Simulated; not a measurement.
Here is the system:

Re$_{2}$C:
```cif
data_CRe2
_chemical_formula_sum 'C1 Re2'
_space_group_name_H-M_alt 'P 1'
_space_group_IT_number 1
_cell_length_a 2.82353
_cell_length_b 2.82353
_cell_length_c 5.00461
_cell_angle_alpha 90.000
_cell_angle_beta 90.000
_cell_angle_gamma 120.000
loop_
_space_group_symop_operation_xyz
  'x, y, z'
loop_
_atom_site_label
_atom_site_type_symbol
_atom_site_fract_x
_atom_site_fract_y
_atom_site_fract_z
_atom_site_occupancy
C1 C 0.00000 0.00000 0.00000 1
Re1 Re 0.33333 0.66667 0.27219 1
Re2 Re 0.66667 0.33333 0.72781 1
```

This is the PBEsol-relaxed structure.

Task: All from PBEsol in a plane-wave PAW code, unless another level is named. Give the electronic character.

Result: metallic (no gap).

Task: And the density of states at the Fermi level?

Result: 0.66 states/eV per atom (mean over ±0.08 eV).

Task: And the formation energy from the elements (no fitted shifts)?

Result: 0.39 eV/atom.

Space group P-3m1. A made-up cell: these elements were put on the sites of a structure type; neither database checked (COD, Materials Project) lists it. Its standing as an ambient phase is unchecked. The cell was relaxed with PBEsol under the symmetry of its start; whether a distortion lowers the energy is not shown. No spin polarisation was allowed. The references are the lowest solids computed at this level, not always the standard phases. Scalar-relativistic: spin–orbit coupling is off unless named, which matters more the heavier the elements.

Potentials: the earlier of the program's two PAW sets. The files were generated under PBE; for other functionals the program regenerates the frozen cores, and for LDA and PBEsol the local potential too.
